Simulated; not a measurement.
Here is the system:

Bi₂Te₃:
```yaml
crystal:
  lattice:
    - [2.19348, 1.26641, 10.09364]
    - [-2.19348, 1.26641, 10.09364]
    - [0.00000, -2.53281, 10.09364]
  atoms:
    - { symbol: Bi, position: [0.59984, 0.59984, 0.59984] }
    - { symbol: Bi, position: [0.40016, 0.40016, 0.40016] }
    - { symbol: Te, position: [0.79071, 0.79071, 0.79071] }
    - { symbol: Te, position: [0.20929, 0.20929, 0.20929] }
    - { symbol: Te, position: [0.00000, 0.00000, 0.00000] }
```

This is the PBE+D3(BJ)-relaxed structure.

### Question
All from DFT-PBE+D3(BJ) with PAW potentials, unless another level is named. Estimate the formation energy from the elements (no fitted shifts).

### Answer
-0.23 eV/atom.

### Question
What about the hole effective mass at Γ, without spin–orbit coupling?

### Answer
0.051, 0.051, 0.14 mₑ (principal values).

### Question
And the gap with spin–orbit coupling?

### Answer
at most about 0.15 eV. That is the smallest gap on a 6×6×6 mesh and the high-symmetry path. With spin–orbit coupling the band edges of Bi₂Te₃ lie away from Γ and can fall between these points, so the true gap at this level can be smaller.

### Question
And the weight of the conduction-edge state by species (Voronoi cells), again without spin–orbit coupling?

### Answer
Bi 62 %, Te 38 %.

Space group R-3m. The PBE+D3(BJ) relaxation kept the symmetry of its start. The references are rhombohedral (A7) Bi and trigonal Te. Spin–orbit coupling is left out except in the gap of about 0.15 eV. It inverts the band edges of Bi₂Te₃ at Γ, so the hole masses and the conduction-edge weights given here don't describe the real band edges.

Potentials: the later of the program's two PAW sets.
